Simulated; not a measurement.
## Is this Na2Te structure stable?

The cell was relaxed from a distorted copy of a database structure.

The calculation used an electronic-structure code, DFT PBE, scalar-relativistic, plane waves, PAW. Plane waves to 420 eV, a 6×6×6 mesh through Γ for the 3-atom cell and 0.02 eV Gaussian smearing; no spin polarisation.

```yaml
crystal:
  lattice:
    - [0.00000, 3.66680, 3.66680]
    - [3.66680, 0.00000, 3.66680]
    - [3.66680, 3.66680, 0.00000]
  atoms:
    - { symbol: Na, position: [0.25000, 0.25000, 0.25000] }
    - { symbol: Na, position: [0.75000, 0.75000, 0.75000] }
    - { symbol: Te, position: [0.00000, 0.00000, 0.00000] }
```

Formation energies are uncorrected and refer to the elements' standard structures at the same level.

Problem. These tests were run: energy against the elements; random kick, then relaxation without symmetry; phonons on a 2×2×2 q mesh. What do they show?

Solution.

```
                                         test                         result
                  energy against the elements                 −0.940 eV/atom
random kick, then relaxation without symmetry                        returns
                    phonons on a 2×2×2 q mesh  no imaginary mode on the mesh
```

It fails none of these tests. Competing phases weren't compared here.

These runs have no spin–orbit coupling, which can matter for Te. The reference form of Te is held partly by dispersion forces, which this level lacks. The kick test ran on a coarse mesh. The run for the phonons used a 6×6×6 k mesh.

Wall times, where recorded: PBE single point (3 atoms), 6 s; PBE cell relaxation (3 atoms), 35 s; PBE phonon run, 11 min. They ran on one thread of Intel Xeon at 2.5 GHz (Skylake/Cascade Lake). Launch command: `dft run input.yaml --threads 1 --pin off --max-ram 2560MiB --backend cpu --events-out ev --progress --plain --runs-dir out`. The times give a sense of scale, and aren't a controlled comparison. The hosts were shared, so the times are rough. The program was a development build.
